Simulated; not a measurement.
Consider the following.

MgO:
```
MgO
1.0
    0.00000     2.10711     2.10711
    2.10711     0.00000     2.10711
    2.10711     2.10711     0.00000
Mg O
1 1
Direct
  0.00000   0.00000   0.00000
  0.50000   0.50000   0.50000
```

This is the PBEsol-relaxed structure.

### Question
All from PBEsol (plane waves, PAW), unless another level is named. Give the electronic dielectric constant ε∞ (DFPT).

### Answer
3.25.

### Question
And the static dielectric constant ε0 (ions relaxed, cell fixed)?

### Answer
10.4.

Space group Fm-3m (rock salt). Symmetry was held in the PBEsol relaxation; phonons on a q-mesh show no instability. The volume moved by -16 % from the start of the relaxation.

Potentials: the later of the program's two PAW sets.
